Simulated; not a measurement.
V$_{3}$O$_{5}$:
```
CELL_PARAMETERS angstrom
     -5.04470     0.00000     0.00000
     -2.58665     2.38182     6.42852
     -2.47782     5.00815     0.00000
ATOMIC_POSITIONS crystal
  V  0.37103 0.22260 0.54127
  V  0.62897 0.77740 0.45873
  V  0.36735 0.71969 0.03587
  V  0.63265 0.28031 0.96413
  V  0.00000 0.50000 0.00000
  V  0.00000 0.00000 0.50000
  O  0.80755 0.75013 0.74659
  O  0.19245 0.24987 0.25341
  O  0.95208 0.66444 0.22845
  O  0.04792 0.33556 0.77155
  O  0.65591 0.16149 0.71852
  O  0.34409 0.83851 0.28148
  O  0.26431 0.94727 0.71674
  O  0.73569 0.05273 0.28326
  O  0.57423 0.44091 0.22035
  O  0.42577 0.55909 0.77965
```
The run is spin-polarised; directions of the spins, atom by atom: ↑ ↑ ↑ ↑ ↓ ↑ 0 0 0 0 0 0 0 0 0 0.

Relaxed with r²SCAN.

### Question
Which orbitals make up the states near the Fermi level at the r²SCAN level (PAW)?

### Answer
Within 0.5 eV of the Fermi level: V 3d 84 %, O 2p 14 %. Projections are on Löwdin-orthogonalised atomic valence shells; empty p or d shells of many metals are not among them.

### Question
Tabulate the density of states.

### Answer
States/eV per cell of 16 atoms, in 0.25 eV bins, energy from the Fermi level.

| E (eV) | total | V 3d | O 2p | O 2s |
|---|---|---|---|---|
| -7.85 | 2.44 | 0.53 | 1.75 | 0.01 |
| -7.60 | 8.50 | 1.74 | 6.23 | 0.05 |
| -7.35 | 11.25 | 2.34 | 8.25 | 0.07 |
| -7.10 | 13.76 | 2.81 | 10.23 | 0.10 |
| -6.85 | 14.16 | 2.91 | 10.69 | 0.08 |
| -6.60 | 12.69 | 2.68 | 9.56 | 0.06 |
| -6.35 | 12.02 | 2.72 | 8.93 | 0.06 |
| -6.10 | 14.64 | 3.38 | 10.85 | 0.06 |
| -5.85 | 15.25 | 3.55 | 11.31 | 0.07 |
| -5.60 | 14.48 | 3.06 | 11.05 | 0.07 |
| -5.35 | 12.91 | 2.30 | 10.22 | 0.07 |
| -5.10 | 11.28 | 1.72 | 9.21 | 0.08 |
| -4.85 | 11.81 | 1.58 | 9.87 | 0.09 |
| -4.60 | 14.06 | 1.70 | 11.95 | 0.10 |
| -4.35 | 16.30 | 1.73 | 14.11 | 0.10 |
| -4.10 | 13.46 | 1.42 | 11.73 | 0.06 |
| -3.85 | 11.36 | 1.16 | 9.96 | 0.05 |
| -3.60 | 11.23 | 1.03 | 9.98 | 0.05 |
| -3.35 | 11.35 | 0.93 | 10.23 | 0.04 |
| -3.10 | 7.04 | 0.44 | 6.49 | 0.02 |
| -2.85 | 0.00 | 0.00 | 0.00 | 0.00 |
| -2.60 | 0.00 | 0.00 | 0.00 | 0.00 |
| -2.35 | 0.00 | 0.00 | 0.00 | 0.00 |
| -2.10 | 0.00 | 0.00 | 0.00 | 0.00 |
| -1.85 | 0.00 | 0.00 | 0.00 | 0.00 |
| -1.60 | 0.00 | 0.00 | 0.00 | 0.00 |
| -1.35 | 0.06 | 0.05 | 0.00 | 0.00 |
| -1.10 | 5.16 | 4.66 | 0.44 | 0.02 |
| -0.85 | 7.19 | 6.39 | 0.70 | 0.03 |
| -0.60 | 13.86 | 12.04 | 1.61 | 0.05 |
| -0.35 | 10.24 | 8.57 | 1.50 | 0.04 |
| -0.10 | 3.67 | 3.00 | 0.60 | 0.02 |
| 0.15 | 5.21 | 4.47 | 0.64 | 0.02 |
| 0.40 | 8.71 | 7.31 | 1.23 | 0.04 |
| 0.65 | 7.51 | 6.25 | 1.11 | 0.04 |
| 0.90 | 5.21 | 4.20 | 0.88 | 0.04 |
| 1.15 | 7.24 | 6.07 | 0.98 | 0.06 |
| 1.40 | 8.72 | 7.38 | 1.13 | 0.07 |
| 1.65 | 6.08 | 5.33 | 0.61 | 0.05 |
| 1.90 | 10.45 | 9.17 | 0.99 | 0.12 |
| 2.15 | 9.47 | 8.23 | 0.86 | 0.22 |
| 2.40 | 12.08 | 10.20 | 1.20 | 0.44 |
| 2.65 | 15.17 | 12.86 | 1.58 | 0.46 |
| 2.90 | 15.53 | 12.83 | 1.98 | 0.44 |
| 3.15 | 12.86 | 10.18 | 1.94 | 0.47 |
| 3.40 | 10.70 | 8.01 | 1.95 | 0.49 |
| 3.65 | 10.30 | 7.48 | 2.15 | 0.41 |
| 3.90 | 11.65 | 8.32 | 2.63 | 0.40 |
| 4.15 | 11.56 | 8.17 | 2.75 | 0.34 |
| 4.40 | 11.74 | 8.19 | 2.97 | 0.27 |
| 4.65 | 11.33 | 7.79 | 3.07 | 0.19 |

Space group P-1. The workflow started from a Materials Project entry (that database holds measured and hypothetical structures alike); the Crystallography Open Database copy checked does not list it. COD files the formula under space group No. 13, 14, 15. Its standing as an ambient phase is unchecked. The cell was relaxed with r²SCAN under the symmetry of its start, as lowered by the spin order; whether a distortion lowers the energy is not shown. Spin order of the final state: ferrimagnetic, the only order run, not a proven ground state. Other orbital occupations within this spin state were not tried. No Hubbard U is applied. The compound may be a true metal, but semilocal functionals without U, or a wrong spin order, can also close a gap.

Potentials: the later of the program's two PAW sets.
